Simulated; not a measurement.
# FePt3 and its competing phases

Level of theory: DFT PBE, scalar-relativistic, plane waves, PAW. Settings: cutoff 420 eV, Γ-centred meshes spaced at most about 0.3 Å⁻¹, and about 0.25 Å⁻¹ or finer for metals (2π included), Gaussian smearing. Spin is collinear.

The zero of energy is the elements' standard structures at the same level; no fitted shifts are applied.

These are static total energies at zero pressure. These runs have no spin–orbit coupling, which can matter for Pt. Another magnetic order may lie lower.

The competitors are the elements and 4 reference phases of this chemical system (from databases or known types: Fe2Pt, Fe3Pt, FePt, FePt3), relaxed at the same level; other known phases may be missing.

The candidate was reached from: Fe and Pt ordered on hcp sites.

```cif
data_structure
_symmetry_space_group_name_H-M 'P-6m2'
_symmetry_Int_Tables_number 187
_cell_length_a 2.7492
_cell_length_b 2.7492
_cell_length_c 9.1406
_cell_angle_alpha 90.000
_cell_angle_beta 90.000
_cell_angle_gamma 120.000
_cell_volume 59.83
loop_
_atom_site_label
_atom_site_type_symbol
_atom_site_symmetry_multiplicity
_atom_site_Wyckoff_symbol
_atom_site_fract_x
_atom_site_fract_y
_atom_site_fract_z
_atom_site_occupancy
Fe1 Fe 1 f 0.66667 0.33333 0.50000 1
Pt1 Pt 1 e 0.66667 0.33333 0.00000 1
Pt2 Pt 2 h 0.33333 0.66667 0.73108 1
```

Question: Is it stable, and against what?

Answer: Not the lowest form: another structure of the same formula lies lower. Its formation energy is -0.110 eV/atom. The lowest competing phase at this composition is this:

| phase | space group | source | share of atoms | ΔE_f (eV/atom) |
| --- | --- | --- | --- | --- |
| FePt3 | Pm-3m (No. 221) | COD | 1.0000 | -0.194 |

The candidate lies 84 meV/atom above this phase. The candidate matches no cell in the subsets of the Crystallography Open Database and the Materials Project at hand. It is metastable at best. Checks: no imaginary mode at Γ (other wave vectors untested). It carries parallel moments up to 3.0 μB.
